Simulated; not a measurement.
## How far is this PtS₂ from the hull?

Computed with DFT PBE, scalar-relativistic, plane waves, PAW. Settings: cutoff 420 eV, Γ-centred meshes spaced at most about 0.3 Å⁻¹, and about 0.25 Å⁻¹ or finer for metals (2π included), Gaussian smearing. No spin polarisation.

Formation energies are uncorrected and refer to the elements' standard structures at the same level.

All energies are static (0 K, no zero-point motion). No dispersion correction is applied, so the spacing and binding between layers, chains or molecules are poorly described (P-3m1), and this can change margins and order among such cells. These runs have no spin–orbit coupling, which can matter for Pt. The reference form of S is held partly by dispersion forces, which this level lacks.

The competitors are the elements and 2 reference phases of this chemical system (from databases or known types: PtS, PtS2), relaxed at the same level; other known phases may be missing.

The candidate was reached from: FeSn2 type (I4/mcm).

Space group I4/mcm (No. 140). a = 5.639 Å, b = 5.639 Å, c = 6.306 Å, α = 90.00°, β = 90.00°, γ = 90.00°
```tsv
atom	site	symmetry	x	y	z
Pt	4a	422	0.0000	0.0000	0.7500
S	8h	m.2m	0.1299	0.6299	0.0000
```

Question: Where does it stand against these competitors?

Answer: Not the lowest form: another structure of the same formula lies lower. Its formation energy is 0.447 eV/atom. The lowest competing phase at this composition is this:

| phase | space group | source | share of atoms | ΔE_f (eV/atom) |
| --- | --- | --- | --- | --- |
| PtS2 | P-3m1 (No. 164) | Materials Project | 1.0000 | -0.374 |

The candidate lies 0.82 eV/atom above this phase. The candidate matches no cell in the subsets of the Crystallography Open Database and the Materials Project at hand. A phase this far over the hull is unlikely to be made. It holds S–S pairs (shortest 2.07 Å).
